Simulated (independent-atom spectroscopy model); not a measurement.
Electron backscattering and penetration of As₂O₃

Material: As₂O₃, density 4.117 g/cm³ (from a DFT-relaxed cell). Simulated by single-scattering Monte Carlo in a thick homogeneous target (6000 tracks per energy, so values carry statistical noise): Dirac partial-wave elastic cross sections of free atoms and continuous slowing down by the Joy-Luo formula, without straggling or secondary electrons. Tracks are followed down to 3 % of the beam energy or 100 eV, whichever is larger.

Beam tilt 45° from the normal.

```
beam (keV)  backscatter coefficient  mean exit energy / beam energy  depth holding 99 % of tracks (nm)  median deposition depth (nm)  radius holding 90 % of exits (nm)
         2                     0.36                            0.69                                 54                            14                                 31
        25                     0.38                            0.72                               3000                           880                               1900
        30                     0.38                            0.72                               4100                          1200                               2700
```

Run: 1.2 s of CPU time on 1 thread of Intel(R) Xeon(R) Processor @ 2.60GHz (shared host), peak memory 0.87 GiB.
